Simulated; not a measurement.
Screening note. The current through a thin insulator falls as exp(−2kd), with k the slowest decay constant of states in the gap.

The reference row is sapphire. The Fermi level is put at mid-gap. Of the planes computed for each crystal, the one with the slowest decay is listed. Wanted: the thickness for 6 decades of attenuation, and how many decades a 1.5 nm film gains over the reference.

Computed with a plane-wave PAW program, with an older set of its potentials. plane, in the cell as filed, gap, decay constant k, slowest state: r²SCAN, complex band structure, on cells taken as filed or relaxed beforehand.

Not checked to be the ambient phase: BaTiO3 (R3m, hR5); SiS2 (I-42d, tI12). No claim is made that these are known or stable phases: Cd2SeS (P3m1, hP4). Of the phases: cubic ZrO2 is a high-temperature form; cubic HfO2 is a high-temperature form. Cells under pressure at the level used (negative: too large): HfO2 4 GPa, sapphire −7 GPa. Spin–orbit coupling is left out unless named; no shift is given for HfO2, BaTiO3 (R3m, hR5), Cd2SeS (P3m1, hP4), ZrO2, KTaO3.

```csv
crystal,"plane, in the cell as filed",gap on the mesh (eV),k at mid-gap (1/Å),planes computed,slowest state
HfO2 (fluorite),(110),4.34,0.379,1,at Γ
"BaTiO3 (R3m, hR5)",(111),2.76,0.340,1,off Γ
"Cd2SeS (P3m1, hP4)",(110),1.15,0.095,4,at Γ
ZrO2 (fluorite),(110),3.88,0.384,1,at Γ
"sapphire (α-Al2O3), reference",(100),6.76,0.394,1,at Γ
KTaO3 (cubic perovskite),(111),2.63,0.287,1,at Γ
"SiS2 (I-42d, tI12)",(100),3.54,0.326,1,at Γ
```

The figures follow from the printed values by these rules: decades per nm = 2k × 10 Å/ln 10 = 8.686 k; thickness = 6/(decades per nm); extra decades of a 1.5 nm film = 1.5 × (row − reference).

Problem. From the table, find decades per nm, thickness and decades beyond the reference for ZrO2.

Solution. 
decades per nm: 8.686 × 0.384 = 3.335; thickness: 6/3.335 = 1.80 nm; decades beyond the reference: 1.5 × (3.335 − 3.422) = −0.1.

Problem. Which order results for decades per nm (highest first)?

Solution. The same steps for every row:

| crystal | decades per nm | thickness (nm) | decades beyond the reference |
|---|---|---|---|
| HfO2 (fluorite) | 3.292 | 1.82 | −0.2 |
| BaTiO3 (R3m, hR5) | 2.953 | 2.03 | −0.7 |
| Cd2SeS (P3m1, hP4) | 0.825 | 7.27 | −3.9 |
| ZrO2 (fluorite) | 3.335 | 1.80 | −0.1 |
| sapphire (α-Al2O3), reference | 3.422 | 1.75 | 0.0 |
| KTaO3 (cubic perovskite) | 2.493 | 2.41 | −1.4 |
| SiS2 (I-42d, tI12) | 2.832 | 2.12 | −0.9 |

Ranking by decades per nm, highest first: sapphire (3.422 ± 0.21) ≈ ZrO2 (3.335 ± 0.20) ≈ HfO2 (3.292 ± 0.20), BaTiO3 (R3m, hR5) (2.953 ± 0.18) ≈ SiS2 (I-42d, tI12) (2.832 ± 0.17), KTaO3 (2.493 ± 0.15), Cd2SeS (P3m1, hP4) (0.825 ± 0.050). The ± follows from allowances picked for this note (decay constant k 6 %), carried to first order and added in quadrature; ≈ joins neighbours closer than their two ± added in quadrature. 0 of the 6 others clearly beat the reference on this figure.

Problem. How does decay constant k vary with gap across these crystals?

Solution. Decay constant k rises with gap in these rows (rank correlation 0.93 over 7 rows). The usual reason: in a two-band picture k at mid-gap grows as the square root of gap times mass.

The gaps are the functional's own, as a rule smaller than measured ones, and k shrinks with them; planes not computed could decay more slowly; interface matching and symmetry filtering by the electrodes are not included. Where several phases of a formula are at hand, those over 0.1 eV/atom above the lowest were not drawn (by r²SCAN where it compared them, else by the largest value; a layered or molecular lowest phase counts only with a dispersion term); other phases could lie lower still. Crystals of Pb, Bi, Tl or Hg, those whose gap spin–orbit coupling moves by over 0.3 eV, and those of Te, I or Sb with no such test at hand were not drawn. Rows were sampled with a lean to familiar crystals, related or not, whatever their agreement with measurement; tables with many equal figures were not kept. Limits of the draw: gap over 1 eV, no layered crystals, primitive or conventional cells alone; no unfamiliar magnets, and cubic perovskites only if shown or known to be stable. As a rule kept out of such tables: 4f compounds, open-shell compounds run without a Hubbard term, cells found unstable in the tests at hand, cells close to a higher symmetry, and runs set to a pressure or over 12 % in volume from the crystal's fullest run.
